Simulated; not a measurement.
Mo2Cl2N:
```yaml
crystal:
  lattice:
    - [2.98497, 0.00000, 0.00000]
    - [-1.49248, 2.58506, 0.00000]
    - [0.00000, 0.00000, 39.00000]
  atoms:
    - { symbol: Cl, position: [0.33333, 0.66667, 0.41793] }
    - { symbol: Mo, position: [0.66667, 0.33333, 0.46470] }
    - { symbol: N, position: [0.00000, 0.00000, 0.50000] }
    - { symbol: Mo, position: [0.33333, 0.66667, 0.53530] }
    - { symbol: Cl, position: [0.66667, 0.33333, 0.58207] }
```
Free-standing layer in the xy plane with vacuum along z and no interaction between images.

In-plane strain on the PBE-relaxed layer, atoms relaxed; PBE in a plane-wave PAW code. Strained cells keep their symmetry and size, so buckling under compression is not allowed; words on stability below refer to the unstrained layer.

```tsv
strain x / y (%)	ΔE (meV/atom)	tension xx (N/m)	tension yy (N/m)	thickness (Å)	work function (eV)
-4 / -4	50.7	-14.93	-14.93	6.58	4.19
-2 / -2	11.7	-6.43	-6.43	6.50	4.24
-1 / 0	1.1	-2.30	-0.64	6.43	4.26
0 / 0	0.0	0.01	0.01	6.40	4.28
1 / 0	1.0	2.07	0.63	6.38	4.29
2 / 2	9.8	4.54	4.54	6.30	4.33
4 / 4	30.3	4.93	4.93	6.13	4.34
```

Space group P-3m1 (M2XT2 MXene (fcc sites)-type). The layer was typed in or built on a layer type; whether it exists free-standing was not checked. Symmetry was held in the PBE relaxation. At this level the flat layer is dynamically unstable (imaginary phonons). The workflow began spin-polarised and lost its moments.

Potentials: the later of the program's two PAW sets.
